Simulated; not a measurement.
Polymorphs of SiGe, each relaxed with DFT-PBEsol with PAW potentials:

A: P-6m2
a = b = 3.556 Å, c = 3.230 Å, α = β = 90.00°, γ = 120.00°

| atom | site | symmetry | x | y | z |
|---|---|---|---|---|---|
| Ge | 1a | -6m2 | 0.0000 | 0.0000 | 0.0000 |
| Si | 1f | -6m2 | 0.6667 | 0.3333 | 0.5000 |

B: R-3m
a = b = 3.921 Å, c = 19.175 Å, α = β = 90.00°, γ = 120.00°

```tsv
atom	site	symmetry	x	y	z
Si	6c	3m	0.0000	0.0000	0.0611
Ge	6c	3m	0.0000	0.0000	0.4359
```

Order them by energy per atom at 0 K (lowest first) at the level PBEsol.

B (+0 meV/atom), A (+334 meV/atom)

Give each one's gap.

A no gap; B 0.33 eV.

Constructed cells (a structure type filled with these elements, in neither database checked): A. Typed or built starts, not in the databases checked: B. All cells were relaxed under the symmetry of their starts (and spin orders); stability against distortions was not tested throughout. Scalar-relativistic: spin–orbit coupling is off unless named, which matters more the heavier the elements.

Energies hold the estimated change up to a 700 eV cutoff; steps of a few meV lie near the error of the meshes.

Potentials: the earlier of the program's two PAW sets. The files were generated under PBE; for other functionals the program regenerates the frozen cores, and for LDA and PBEsol the local potential too.
